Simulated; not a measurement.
Input file for the program:

Input:
```yaml
crystal:
  lattice:
    - [0.0, 5.7948893639, 5.7948893639]
    - [5.7948893639, 0.0, 5.7948893639]
    - [5.7948893639, 5.7948893639, 0.0]
  atoms:
    - { symbol: Nd, position: [0.125, 0.625, 0.125], spin: 3.14 }
    - { symbol: Nd, position: [0.125, 0.125, 0.125], spin: 3.14 }
    - { symbol: Nd, position: [0.625, 0.125, 0.125], spin: 3.14 }
    - { symbol: Nd, position: [0.125, 0.125, 0.625], spin: 3.14 }
    - { symbol: Hg, position: [0.75, 0.75, 0.75], spin: 0.0 }
    - { symbol: Hg, position: [0.5, 0.5, 0.5], spin: 0.0 }
    - { symbol: S, position: [0.3682370045, 0.3682370045, 0.3682370045], spin: -0.09 }
    - { symbol: S, position: [0.3547110135, 0.8817629955, 0.8817629955], spin: -0.09 }
    - { symbol: S, position: [0.3682370045, 0.3682370045, 0.8952889865], spin: -0.09 }
    - { symbol: S, position: [0.8817629955, 0.3547110135, 0.8817629955], spin: -0.09 }
    - { symbol: S, position: [0.8952889865, 0.3682370045, 0.3682370045], spin: -0.09 }
    - { symbol: S, position: [0.8817629955, 0.8817629955, 0.8817629955], spin: -0.09 }
    - { symbol: S, position: [0.3682370045, 0.8952889865, 0.3682370045], spin: -0.09 }
    - { symbol: S, position: [0.8817629955, 0.8817629955, 0.3547110135], spin: -0.09 }
kpoints:
  mp_grid: { grid: [6, 6, 6] }
basis: { xc_grid: 2 }
hamiltonian:
  xc: pbe
  pseudopotentials: { kind: paw }
magnetization: { spin_polarized: true }
scf:
  occupations: { method: gaussian, width: 0.05 }
relax:
  f_tol: 0.01
  max_steps: 60
  cell: { stress_tol: 0.008 }
output: { eigenvalues: true, populations: true }
```

Output (shortened):

```
Nd: projections on atomic orbitals take those of the free atom [Kr 4d10] 4f4 5s2 5p6 5d0 6s2, of charge +0.00 (hamiltonian.pseudopotentials.projection_atoms) …
Pseudopotential: Nd, paw, valence charge 14
Pseudopotential: Hg, paw, valence charge 20
Pseudopotential: S, paw, valence charge 6
Functional definition: PBE
Crystal: 14 atoms, lattice volume = 389.193 Å³
Basis set: ecut = 420 eV, 7631 PW (Γ), exchange–correlation on 120×120×120 points (8 copies of the dense FFT grid, shifted against one another)
Bands: 103, of which v1, the nominal top of the filled ones, is band 72 counted from 1 (71 counted from 0)
Symmetry: 48 space group operations
Space group: Fd-3m (ITA 227), of the structure as read, at distance tolerance 7.3e-5 Å
k-points: 16 of 216
Starting moments: Σ|m| = 13.28 μB on 12 of 14 sites
Mixer restart at iter 1: flushing history
spin=Collinear: Kerker preconditioning applied to the charge; magnetization (m = ρ↑ − ρ↓) channel mixes plain (no charge-response kernel on spin).
Mixer restart at iter 6: flushing history
Mixer restart at iter 7: flushing history
Mixer restart at iter 14: flushing history
Mixer restart at iter 17: flushing history
the last iteration of the SCF fills more bands at one k-point than at another: 78 at σ=↑ k=1 and 79 at σ=↑ k=0 …
SCF 1 converged in 21 iterations: F = -64187.627534 eV  dr2 = 5.10e-9
relax step   1: F+E_penalty+E_count = -64187.62753426 eV  Δ(F+E_penalty+E_count) = +0.000e0 eV  max|allowed force component| = 2.011e-3 eV/Å  Δτ_max = 0.0000 Å  P = -0.002 GPa  Ω = 389.193 Å³  (21 SCF iters, dr2 threshold 1.00e-7 eV, accepted)
Crystal: 14 atoms, lattice volume = 389.193 Å³
Starting moments: Σ|m| = 13.28 μB on 12 of 14 sites; this step starts from the density that it was given
spin=Collinear: Resta preconditioning applied to the charge; magnetization (m = ρ↑ − ρ↓) channel mixes plain (no charge-response kernel on spin).
the last iteration of the SCF fills more bands at one k-point than at another: 78 at σ=↑ k=1 and 79 at σ=↑ k=0 …
SCF 2 converged in 8 iterations: F = -64187.627534 eV  dr2 = 4.60e-14
relax step   2: F+E_penalty+E_count = -64187.62753426 eV  Δ(F+E_penalty+E_count) = -1.812e-9 eV  max|allowed force component| = 2.016e-3 eV/Å  Δτ_max = 0.0000 Å  P = -0.002 GPa  Ω = 389.193 Å³  stress off target by 2.38e-3 GPa  SCF on the basis re-selected at …
the relaxation's final electronic state is not compared with the one that a single-point calculation of its input finds at the relaxed geometry …
SCF converged after 8 iterations
Stability not checked: this state was not tested for a lower state beside it, because too few of the mixer's solves of this state at the end of the SCF gave a …
Magnetization: 11.9910 μB (77.9955 up, 66.0045 down)
Absolute magnetization: 13.1166 μB (∫|ρ↑−ρ↓|, with the PAW one-centre terms)
Spin contamination: 0.1292 ħ² per cell (⟨S²⟩ above its minimum at these occupations)
Per-site moments (μB) at R_I (Å): [(3.0321130927375886, 1.1637621403365637), (3.0321130927375894, 1.1637621403365634), (3.0321130927375894, 1.1637621403365637), (3.03211309273759, 1.1637621403365634), (0.0014264061264339133, 1.0910714311374323), …
Free energy (F): -64187.627534 eV
Harris-Foulkes:  -64187.627534 eV  (|F-HF|=2.18e-11)
Internal energy: -64187.626577 eV  (E = F + TS)
E sigma→0 (E₀):  -64187.627056 eV
Entropy (-TS):   -0.000957 eV (-0.068 meV/atom)
Fermi energy:    7.080997 eV
--- Per-component energies (eV) ---
  E_band       = -1305.124983
  E_kinetic    = 3501.482764
  E_local      = -12037.093873  (includes V_loc(G=0)·N_el)
  E_nonlocal   = 557.679322
  E_hartree    = 4945.408495
  E_xc         = -2119.055250
  E_vxc        = -2197.267382  (∫ρ·V_xc dr)
  E_paw        = -47899.357583  (= ΣΔE_a)
  E_vpaw       = -1020.744628  (= ΣTr[D̂ρ^β])
  E_aug_tail   = 0.001827  (compensation charges beyond the density's cutoff)
  E_ewald      = -11136.692280
  E_smearing   = -0.000957  (= −TS)
  E_closure    =  0.000000  (closes the sum)
  Σ components = -64187.627534   (vs F -64187.627534, Δ=0.00e0)
--- Forces (eV/Å), atoms counted from 1 ---
  atom   1  Nd     0.00000000     0.00000000     0.00000000
  atom   2  Nd     0.00000000     0.00000000     0.00000000
  atom   3  Nd     0.00000000     0.00000000     0.00000000
  atom   4  Nd     0.00000000     0.00000000     0.00000000
  atom   5  Hg     0.00000000     0.00000000     0.00000000
  atom   6  Hg     0.00000000     0.00000000     0.00000000
  atom   7  S      0.00201643     0.00201643     0.00201643
  atom   8  S     -0.00201643     0.00201643     0.00201643
  atom   9  S     -0.00201643    -0.00201643     0.00201643
  atom  10  S      0.00201643    -0.00201643     0.00201643
  atom  11  S      0.00201643    -0.00201643    -0.00201643
  atom  12  S     -0.00201643    -0.00201643    -0.00201643
  atom  13  S     -0.00201643     0.00201643    -0.00201643
  atom  14  S      0.00201643     0.00201643    -0.00201643
  max |Σ_I F_I| component: 5.64e-18 eV/Å
--- Stress (GPa, compression-positive) ---
       -0.002379       0.000000       0.000000
        0.000000      -0.002379       0.000000
        0.000000       0.000000      -0.002379
  P = ⅓ Tr σ = -0.0024 GPa (-0.024 kbar)
--- Band table (eV; the first three rows and the last of 32) ---
  k-point 0 ↑: bands = ["-107.0241", "-107.0241", "-55.4979", "-55.4979", "-55.4979", "-55.4979", "-55.4979", "-55.4979", "-29.6431", "-29.6177", "-29.6177", "-29.6177", "-11.3248", "-11.0781", "-11.0781", "-11.0781", "-10.8773", "-10.8773", "-10.7424", …
  k-point 1 ↑: bands = ["-107.0241", "-107.0241", "-55.4979", "-55.4979", "-55.4979", "-55.4979", "-55.4979", "-55.4979", "-29.6419", "-29.6190", "-29.6177", "-29.6177", "-11.3031", "-11.0714", "-11.0640", "-11.0640", "-10.8769", "-10.8769", "-10.7688", …
  k-point 2 ↑: bands = ["-107.0241", "-107.0241", "-55.4979", "-55.4979", "-55.4979", "-55.4979", "-55.4979", "-55.4979", "-29.6389", "-29.6221", "-29.6178", "-29.6178", "-11.2553", "-11.0416", "-11.0302", "-11.0302", "-10.8748", "-10.8748", "-10.8595", …
  k-point 15 ↓: bands = ["-107.0270", "-107.0270", "-55.5009", "-55.5009", "-55.5008", "-55.5008", "-55.5008", "-55.5008", "-28.2650", "-28.2650", "-28.2501", "-28.2501", "-10.1652", "-10.1652", "-9.9903", "-9.9903", "-9.9280", "-9.9280", "-9.8869", …
--- Relaxed structure (1 steps of the walk, 1 accepted, 1 SCFs on fresh bases) ---
  F+E_penalty+E_count = -64187.62753426 eV   max|allowed force component| = 2.016e-3 eV/Å   (the final SCF, on the basis selected at the relaxed cell)
  cell:  # Å, volume = 389.1934 Å³
    - [0.0, 5.7948893639, 5.7948893639]
    - [5.7948893639, 0.0, 5.7948893639]
    - [5.7948893639, 5.7948893639, 0.0]
  atoms:
    - { symbol: Nd, position: [0.125, 0.6249999999999999, 0.125] }
    - { symbol: Nd, position: [0.125, 0.125, 0.125] }
    - { symbol: Nd, position: [0.6249999999999999, 0.125, 0.125] }
    - { symbol: Nd, position: [0.125, 0.125, 0.6249999999999999] }
    - { symbol: Hg, position: [0.7499999999999999, 0.7499999999999999, 0.7499999999999999] }
    - { symbol: Hg, position: [0.5, 0.5, 0.5] }
    - { symbol: S, position: [0.36823700449999996, 0.36823700449999996, 0.36823700449999996] }
    - { symbol: S, position: [0.3547110134999999, 0.8817629955, 0.8817629955] }
    - { symbol: S, position: [0.36823700449999996, 0.36823700449999996, 0.8952889864999999] }
    - { symbol: S, position: [0.8817629955, 0.3547110134999999, 0.8817629955] }
    - { symbol: S, position: [0.8952889864999999, 0.36823700449999996, 0.36823700449999996] }
    - { symbol: S, position: [0.8817629955, 0.8817629955, 0.8817629955] }
    - { symbol: S, position: [0.36823700449999996, 0.8952889864999999, 0.36823700449999996] }
    - { symbol: S, position: [0.8817629955, 0.8817629955, 0.3547110134999999] }
--- Löwdin populations: 14 sites ---
  site symbol       q [e]    m [muB]
     0     Nd     13.7210     3.1413
     1     Nd     13.7210     3.1413
     2     Nd     13.7210     3.1413
     3     Nd     13.7210     3.1413
     4     Hg     18.8848     0.0150
     5     Hg     18.8848     0.0150
     6      S      6.3479    -0.0860
     7      S      6.3479    -0.0860
     8      S      6.3479    -0.0860
     9      S      6.3479    -0.0860
    10      S      6.3479    -0.0860
    11      S      6.3479    -0.0860
    12      S      6.3479    -0.0860
    13      S      6.3479    -0.0860
  spilling = 0.003909 (of n_electrons = 144.000000)
```

Cost: roughly 10 core-minutes on shared cores.

The start of the workflow was typed in or built on a structure type; neither database checked (COD, Materials Project) lists it. Its standing as an ambient phase is unchecked. Symmetry was held in the PBE relaxation; its stability against distortions is not shown here. The runs shown start from the moments given; the last run of the workflow is ferromagnetic, the only order run, not a proven ground state. Caveat: open 4f shells can settle in a state that is not the lowest. No Hubbard U is applied. Scalar-relativistic: spin–orbit coupling is off unless named, which matters more the heavier the elements.

Potentials: the later of the program's two PAW sets.

The program is a plane-wave DFT code.
